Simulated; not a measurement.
Polymorphs of Ge₂Pd, each relaxed with DFT-PBE with PAW potentials:

A: Fddd, a = 4.8319 Å, b = 8.3440 Å, c = 10.2468 Å, α = β = γ = 90.00°

B: MoSi2 or CaC2 type (I4/mmm), a = 3.519 Å, b = 3.519 Å, c = 8.333 Å, α = 90.00°, β = 90.00°, γ = 90.00°

C: Cmcm, a = 3.647 Å, b = 12.208 Å, c = 4.626 Å, α = β = γ = 90.00°

D: P6/mmm, a = b = 4.625 Å, c = 2.798 Å, α = β = 90.00°, γ = 120.00°

E: I4/mcm, a = 6.117 Å, b = 6.117 Å, c = 5.552 Å, α = 90.00°, β = 90.00°, γ = 90.00°

F: fluorite or antifluorite type (Fm-3m), a = 6.077 Å, b = 6.077 Å, c = 6.077 Å, α = 90.00°, β = 90.00°, γ = 90.00°

Task: Order them by energy per atom at 0 K (lowest first) at the level PBE.

Result: F (+0 meV/atom), E (+37 meV/atom), C (+135 meV/atom), A (+140 meV/atom), B (+146 meV/atom), D (+330 meV/atom)

Constructed cells (a structure type filled with these elements, in neither database checked): A; B; C; D; E; F. All cells were relaxed under the symmetry of their starts (and spin orders); stability against distortions was not tested throughout. Rows with no word on spin ran without spin polarisation. Scalar-relativistic: spin–orbit coupling is off unless named, which matters more the heavier the elements.

Energies hold the estimated change up to a 700 eV cutoff; steps of a few meV lie near the error of the meshes.

Potentials: the later of the program's two PAW sets.
